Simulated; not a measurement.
Input:

Input:
```yaml
crystal:
  lattice:
    - [0.0, 2.6201213787, 2.6201213787]
    - [2.6201213787, 0.0, 2.6201213787]
    - [2.6201213787, 2.6201213787, 0.0]
  atoms:
    - { symbol: Mo, position: [0.0, 0.0, 0.0] }
    - { symbol: W, position: [0.5, 0.5, 0.5] }
kpoints:
  mp_grid: { grid: [13, 13, 13] }
  band_path:
    path:
      - [[0.0, 0.0, 0.0], [0.5, 0.0, 0.5], [0.625, 0.25, 0.625]]  # Γ-X-U
      - [[0.375, 0.375, 0.75], [0.0, 0.0, 0.0], [0.5, 0.5, 0.5], [0.5, 0.25, 0.75], [0.5, 0.0, 0.5]]  # K-Γ-L-W-X
    npoints: 18
basis: { xc_grid: 2 }
hamiltonian:
  xc: pbe
  pseudopotentials: { paw: { folder: ./paw }, kind: paw }
scf:
  n_extra_bands: 8
  convergence: { dr2_threshold: 0.0000000001 }
  occupations: { method: gaussian, width: 0.1 }
checkpoint: { write: metal.run }
output:
  forces: true
  stress: true
  eigenvalues: true
  cutoff_correction: 700 eV
  dos:
    e_range: [-15.0, 12.0]
    de: 0.05
    nscf_kmesh: { grid: [20, 20, 20] }
    projected: { site_lists: { cell: [Mo, W] } }
```

Output (shortened):

```
Pseudopotential: Mo, paw, valence charge 14
Pseudopotential: W, paw, valence charge 14
Functional definition: PBE
Crystal: 2 atoms, lattice volume = 35.974 Å³
Basis set: ecut = 420 eV, 725 PW (Γ), exchange–correlation on 50×50×50 points (8 copies of the dense FFT grid, shifted against one another)
Bands: 22, of which v1, the nominal top of the filled ones, is band 14 counted from 1 (13 counted from 0)
Symmetry: 48 space group operations
Space group: Fm-3m (ITA 225), of the structure as read, at distance tolerance 3.3e-5 Å
k-points: 84 of 2197
SCF iter   1: F=—  HF=-15339.932190 eV  |F-HF|=—  |Δ(HF+E_count)|=         —  Δρ=8.12e-2  dr2=2.72e0  ethr=3.10e-3  ⟨swp⟩=5.1  Hψ=7977  notcnv=0  defer=3
preconditioner: auto → Kerker (q_TF=auto, 2.617 Å⁻¹)
SCF iter   2: F=—  HF=-15339.531053 eV  |F-HF|=—  |Δ(HF+E_count)|=   4.01e-1  Δρ=4.73e-2  dr2=8.95e-1  ethr=3.10e-3  ⟨swp⟩=2.0  Hψ=2977  notcnv=0  defer=195
SCF iter   3: F=—  HF=-15339.362738 eV  |F-HF|=—  |Δ(HF+E_count)|=   1.68e-1  Δρ=4.77e-3  dr2=4.93e-3  ethr=3.10e-3  ⟨swp⟩=2.1  Hψ=2602  notcnv=0  defer=195
SCF iter   4: F=—  HF=-15339.362945 eV  |F-HF|=—  |Δ(HF+E_count)|=   2.08e-4  Δρ=1.34e-3  dr2=7.89e-4  ethr=1.76e-5  ⟨swp⟩=2.3  Hψ=3062  notcnv=0  defer=197
SCF iter   5: F=—  HF=-15339.362836 eV  |F-HF|=—  |Δ(HF+E_count)|=   1.09e-4  Δρ=2.53e-4  dr2=2.48e-5  ethr=2.82e-6  ⟨swp⟩=2.1  Hψ=2118  notcnv=0  defer=197
SCF iter   6: F=—  HF=-15339.362831 eV  |F-HF|=—  |Δ(HF+E_count)|=   4.70e-6  Δρ=5.92e-5  dr2=1.49e-6  ethr=8.86e-8  ⟨swp⟩=1.5  Hψ=1800  notcnv=0  defer=197
SCF iter   7: F=—  HF=-15339.362836 eV  |F-HF|=—  |Δ(HF+E_count)|=   4.27e-6  Δρ=6.88e-6  dr2=1.16e-8  ethr=5.32e-9  ⟨swp⟩=1.1  Hψ=1733  notcnv=0  defer=197
SCF iter   8: F=—  HF=-15339.362836 eV  |F-HF|=—  |Δ(HF+E_count)|=   5.20e-9  Δρ=2.08e-6  dr2=1.67e-9  ethr=4.15e-11  ⟨swp⟩=2.9  Hψ=2920  notcnv=0  defer=197
SCF iter   9: F=-15339.362836 eV  HF=-15339.362836 eV  |F-HF|=1.09e-11  |Δ(HF+E_count)|=  9.46e-11  Δρ=1.94e-7  dr2=7.19e-12  ethr=1.00e-12  ⟨swp⟩=7.3  Hψ=7824  notcnv=0
SCF 1 converged in 9 iterations: F = -15339.362836 eV  dr2 = 7.19e-12
NSCF: frozen V_eff on 110 k-points
NSCF: frozen V_eff on 256 k-points
SCF converged after 9 iterations
Free energy (F): -15339.362836 eV
Harris-Foulkes:  -15339.362836 eV  (|F-HF|=1.09e-11)
Internal energy: -15339.349970 eV  (E = F + TS)
E sigma→0 (E₀):  -15339.356403 eV
Entropy (-TS):   -0.012865 eV (-6.433 meV/atom)
Estimated correction to a cutoff of 700 eV: -0.002322 eV
Fermi energy:    18.467312 eV
--- Per-component energies (eV) ---
  E_band       = -222.971070
  E_kinetic    = 843.979783
  E_local      = -1620.136952  (includes V_loc(G=0)·N_el)
  E_nonlocal   = 126.016657
  E_hartree    = 599.778778
  E_xc         = -442.059556
  E_vxc        = -448.579668  (∫ρ·V_xc dr)
  E_paw        = -11790.661602  (= ΣΔE_a)
  E_vpaw       = -323.808626  (= ΣTr[D̂ρ^β])
  E_aug_tail   = 0.000206  (compensation charges beyond the density's cutoff)
  E_ewald      = -3056.267285
  E_smearing   = -0.012865  (= −TS)
  E_closure    = 0.000000  (closes the sum)
  Σ components = -15339.362836   (vs F -15339.362836, Δ=0.00e0)
  [band-id]    e_kinetic+e_local+e_nonlocal+2·e_hartree+e_vxc+e_vpaw+e_augmentation_tail = -222.971043   (vs E_band -222.971070, Δ=2.66e-5)
--- Forces (eV/Å), atoms counted from 1 ---
  atom   1  Mo     0.00000000     0.00000000     0.00000000
  atom   2  W      0.00000000     0.00000000     0.00000000
  max |Σ_I F_I| component: 0.0 eV/Å
--- Stress (GPa, compression-positive) ---
       -0.001185       0.000000       0.000000
        0.000000      -0.001185       0.000000
        0.000000       0.000000      -0.001185
  P = ⅓ Tr σ = -0.0012 GPa (-0.012 kbar)
--- Band table (eV; the first three rows and the last of 84) ---
  k-point 0: bands = ["-55.4481", "-42.2692", "-19.7354", "-19.7354", "-19.7354", "-16.2955", "-16.2955", "-16.2955", "10.9544", "14.2895", "14.2895", "14.7331", "14.7331", "14.7331", "22.7427", "22.7427", "22.7427", "25.4073", "25.4073", "26.0462", "30.5845", "30.5845"]
  k-point 1: bands = ["-55.4479", "-42.2692", "-19.7351", "-19.7330", "-19.7330", "-16.3057", "-16.3020", "-16.3020", "11.0967", "14.3828", "14.3828", "14.7301", "14.8252", "14.8252", "22.5670", "22.6198", "22.6198", "24.9412", "24.9412", "26.2903", "29.9098", "31.0266"]
  k-point 2: bands = ["-55.4473", "-42.2692", "-19.7345", "-19.7263", "-19.7263", "-16.3341", "-16.3201", "-16.3201", "11.5133", "14.6599", "14.6599", "14.7339", "15.0978", "15.0978", "22.0848", "22.2550", "22.2550", "23.8745", "23.8745", "26.9592", "28.3352", "31.9669"]
  k-point 83: bands = ["-55.4434", "-42.2662", "-19.8515", "-19.8459", "-19.7031", "-16.4240", "-16.2723", "-16.2668", "14.5878", "14.8446", "15.1638", "15.6519", "17.6224", "18.5023", "19.2958", "19.7832", "21.0676", "21.4980", "21.8265", "22.5991", "26.8356", "27.7499"]
```

Cost: roughly 23 core-seconds on shared cores.

The start of the workflow was typed in or built on a structure type; neither database checked (COD, Materials Project) lists it. Its standing as an ambient phase is unchecked. The PBE relaxation kept the symmetry of its start; whether a distortion lowers the energy is not shown. The run is not spin-polarised. Its formation energy is positive at this level, so the cell may be metastable or incomplete. Scalar-relativistic: spin–orbit coupling is off unless named, which matters more the heavier the elements.

Potentials: the earlier of the program's two PAW sets.

The program is a plane-wave DFT code.
